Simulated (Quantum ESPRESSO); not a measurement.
## Kohn-Sham bands of ZrS (P4/nmm)

```
ZrS
1.0
    3.58774     0.00000     0.00000
    0.00000     3.58774     0.00000
    0.00000     0.00000     5.59907
Zr S
2 2
Direct
  0.00000   0.50000   0.81686
  0.50000   0.00000   0.18314
  0.00000   0.50000   0.30192
  0.50000   0.00000   0.69808
```

Cell from Materials Project (mp-7859), symmetrised, no further relaxation. COD (Crystallography Open Database) has the formula in 2 space groups, this one among them (matched by group alone). Computed values, not measurements, from PBEsol: Quantum ESPRESSO (norm-conserving PseudoDojo potentials, cutoff 53 Ry, no spin polarisation, no spin-orbit coupling) on a Γ-centred 8×8×6 mesh, then Wannier90. Density: 8×8×6 mesh, cold smearing 0.01 Ry.

Energies are relative to the Fermi level; weights are on the orthonormalised atomic waves of the pseudopotential files, averaged over the group. 36 electrons a cell are treated as valence.

```
bands  from (eV)  to (eV)  filling  weight on atomic waves
-----  ---------  -------  -------  ----------------------
1–2       -49.52   -49.44   filled                     [?]
3–8       -27.90   -27.38   filled                     [?]
9–10      -15.44   -13.84   filled                     [?]
```

Q: Which atomic shells make up each group?

A: 
- 1–2, weight on atomic waves: Zr 4s 97 %
- 3–8, weight on atomic waves: Zr 4p 98 %
- 9–10, weight on atomic waves: S 3s 77 %, Zr 4d 11 %, Zr 5s 9 %

No gap over 0.05 eV opens at the Fermi level at this level of theory.
